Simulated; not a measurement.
### Question
TiO$_{2}$ in space group Pnma (No. 62; Ti on 4c, O on 4c, O on 4c) is relaxed with plane-wave PAW LDA. What lattice parameters of the conventional cell result?

### Answer
a = 5.849 Å, b = 3.678 Å, c = 8.953 Å.

### Question
Give the free coordinates with the occupied sites.

### Answer
In one choice of origin and axes:

```
atom  site  symmetry       x       y       z
----  ----  --------  ------  ------  ------
Ti      4c       .m.  0.0056  0.7500  0.3647
O       4c       .m.  0.0436  0.2500  0.4183
O       4c       .m.  0.2488  0.7500  0.2366
```

### Question
Is it a metal or does it have a gap at this level?

### Answer
A gap of 3.16 eV, indirect.

The workflow started from a Materials Project entry (that database holds measured and hypothetical structures alike); the Crystallography Open Database files this formula in space group No. 62, but the cells were not matched. It is not the phase usual at ambient conditions (space group No. 61, 136, 141). The LDA relaxation kept the symmetry of its start; its stability against distortions is not shown here. The run is not spin-polarised.

Potentials: the later of the program's two PAW sets.
